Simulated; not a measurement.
EuZn5:
```yaml
crystal:
  lattice:
    - [5.36965, 0.00000, 0.00000]
    - [-2.68483, 4.65026, 0.00000]
    - [0.00000, 0.00000, 8.40269]
  atoms:
    - { symbol: Eu, position: [0.00000, 0.00000, 0.00000] }
    - { symbol: Zn, position: [0.00000, 0.50000, 0.25000] }
    - { symbol: Zn, position: [0.50000, 0.00000, 0.25000] }
    - { symbol: Zn, position: [0.50000, 0.50000, 0.25000] }
    - { symbol: Zn, position: [0.33333, 0.66667, 0.00000] }
    - { symbol: Zn, position: [0.66667, 0.33333, 0.00000] }
    - { symbol: Eu, position: [0.00000, 0.00000, 0.50000] }
    - { symbol: Zn, position: [0.00000, 0.50000, 0.75000] }
    - { symbol: Zn, position: [0.50000, 0.00000, 0.75000] }
    - { symbol: Zn, position: [0.50000, 0.50000, 0.75000] }
    - { symbol: Zn, position: [0.33333, 0.66667, 0.50000] }
    - { symbol: Zn, position: [0.66667, 0.33333, 0.50000] }
```

Relaxed with r²SCAN. Special points in fractions of this cell's reciprocal vectors: Γ (0.000, 0.000, 0.000); M (0.500, 0.000, 0.000); K (0.333, 0.333, 0.000); A (0.000, 0.000, 0.500); L (0.500, 0.000, 0.500); H (0.333, 0.333, 0.500).

Task: List the band energies nearest the Fermi level at these points for the unnamed program at the r²SCAN level (PAW).

Result: In eV from the Fermi level; about four levels below and three above (degenerate sets whole), none deeper than 8.9 eV; points with the same levels are listed once.

| k | below | above |
|---|---|---|
| Γ ↑ | -0.39 -0.39 -0.36 -0.25 -0.15 | 0.09 0.09 0.51 |
| M ↑ | -0.29 -0.28 -0.18 -0.17 | 1.12 1.35 1.43 |
| K ↑ | -0.36 -0.36 -0.33 -0.30 -0.30 | 0.36 0.36 0.45 0.45 |
| A ↑ | -0.37 -0.37 -0.36 -0.36 -0.29 -0.03 -0.03 | 2.07 2.18 2.33 |
| L ↑ | -0.34 -0.34 -0.28 -0.24 -0.24 | 0.88 1.33 1.66 |
| H ↑ | -0.34 -0.34 -0.33 -0.24 -0.24 | 0.25 0.29 0.85 0.85 |

Space group P6/mmm. The first step of the workflow began from a Materials Project structure, measured or hypothetical; the Crystallography Open Database files this formula in space group No. 191, but the cells were not matched. Its standing as an ambient phase is unchecked. The cell was relaxed with r²SCAN under the symmetry of its start, as lowered by the spin order; whether a distortion lowers the energy is not shown. Magnetic state: the run started spin-polarised and ended antiferromagnetic (ferromagnetic Eu layers alternating along c, in a cell doubled along c), an order chosen from 3 collinear starts compared on coarse meshes (ties went to the first, and starts can fall back to one state), not a proven ground state. Caveat: open 4f shells can settle in a state that is not the lowest. Other orbital occupations within this spin state were not tried. No Hubbard U is applied. Point labels and valley counts follow the cell and symmetry of the run, lower than the named group. Scalar-relativistic: spin–orbit coupling is off unless named, which matters more the heavier the elements.

Potentials: the later of the program's two PAW sets.
